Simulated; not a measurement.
Phonons of a relaxed structure of InP by density-functional perturbation theory (low response-accuracy setting, no LO–TO term) at Γ and zone-boundary points with q components 0 or ½ of the primitive reciprocal vectors. Level of theory: r2SCAN (plane waves to 500 eV, PAW, scalar-relativistic). Γ-centred k-mesh 10×10×10, Fermi–Dirac smearing 0.05 eV. The values are rounded to 5 cm⁻¹; in metals and narrow-gap cells they move by 10 % and more with mesh and smearing.

```
InP
1.0
    0.00000     2.95332     2.95332
    2.95332     0.00000     2.95332
    2.95332     2.95332     0.00000
P In
1 1
Direct
  0.75000   0.75000   0.75000
  0.00000   0.00000   0.00000
```

Space group F-43m (No. 216), zinc blende type.

```
q            wavenumbers (cm⁻¹; i marks imaginary)
-----------  -------------------------------------
Γ                                 0 (×3), 295 (×3)
L (½, 0, 0)            55 (×2), 165, 305 (×2), 330
X (½, ½, 0)            70 (×2), 180, 315 (×2), 325
```

No instability shows at these points (nothing beyond 15i cm⁻¹, the threshold used here). Other wavevectors were not sampled, so this does not prove stability.

No spin polarisation in the result.
